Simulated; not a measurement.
**Ra₂P in the antiCdI2 structure**

The computed numbers are results of PBEsol, scalar-relativistic (no spin polarisation) in a plane-wave PAW code at 600 eV, Γ-centred 8×8×4 mesh, 0.05 eV Gaussian smearing; PAW files: the program's generated set soft_2.

```
CELL_PARAMETERS angstrom
4.68577 0.00000 0.00000
-2.34289 4.05800 0.00000
0.00000 0.00000 8.18785
ATOMIC_POSITIONS crystal
Ra 0.33333 0.66667 0.21541
Ra 0.66667 0.33333 0.78459
P 0.00000 0.00000 0.00000
```

This is a trial structure made by placing the elements on a prototype's sites, so it needn't be the stable form.

Path: Γ–M–K–Γ–A–L–H–A | L–M | H–K, with Γ = (0.000, 0.000, 0.000), M = (0.500, 0.000, 0.000), K = (0.333, 0.333, 0.000), A = (0.000, 0.000, 0.500), L = (0.500, 0.000, 0.500), H = (0.333, 0.333, 0.500) in reciprocal vectors of the calculation's cell.

Q: Is it a metal or an insulator, and if it has a gap, where are the band edges on this path?

A: A metal: bands cross the Fermi level.

Bands as a text map, energy in eV from the Fermi level (dashes), each leg drawn with the same width:
```
  2.86 |********* ***  * *   **     ***** * **  *  * ** **      ***     *  
  2.57 | ****      * *    ***  *****   ***    ** *   **       **       *   
  2.29 | ***        ****** ** **************    ***    *******     ********
  2.00 |* *               ** *********      **    *** * **         ***     
  1.71 |***                ****      *        *  * ***  *                  
  1.43 |   *              *    *      * *      **                          
  1.14 |  * **           * *    *      * *     * *******           ***     
  0.86 |   *  *********** *      *     *  **************  *****************
  0.57 |    ******* ***  *        *   * *******           *********    ****
  0.29 |          **   **          * *    ***       *   * *****            
  0.00 |-----*****-------*----------*----------------*---*-----****--------
 -0.29 |   **             *         ******            ****                 
 -0.57 |  *                *       *                                       
 -0.86 |                         **                                        
 -1.14 | *                  *   *                                          
 -1.43 |*******************************************************************
 -1.71 | *  *       ******           ** *      *** *   **             *****
 -2.00 |  **       *** ** * *          *        *******            ***     
 -2.29 |   *     **      ***            *** ****      *                    
 -2.57 | ** *****           *         **   *           *  *********        
 -2.86 |*                    *********                  **                 
 -3.14 |                                                                   
 -3.43 |                                                                   
 -3.71 |                                                                   
 -4.00 |                                                                   
 -4.29 |                                                                   
 -4.57 |                                                                   
 -4.86 |                                                                   
        Γ      M      K      Γ      A      L      H      AL       MH      K
```

The calculation's cell holds 45 valence electrons, an odd number. Without magnetic order each band takes two, so one stays part-filled and the crystal must be a metal. A formal count (Ra²⁺, P³⁻) leaves 1 electron a formula unit beyond the anions' closed shells. It goes into the bands above the anion p states, which fits the metal found.

For elements this heavy, spin–orbit coupling would shift levels and gaps; it isn't included here. Spin polarisation wasn't tried.

A run of the PBEsol single point behind this (3 atoms in its input) took 14 s of wall time on 4 threads of Intel Xeon Gold 6455B (Sapphire Rapids), with a peak memory of 1.2 GiB. Command: `dft run input.yaml --threads 4 --pin off --max-ram 4096MiB --backend cpu --events-out ev --progress --plain --runs-dir out`. The host was shared with other jobs. The program was a development build.
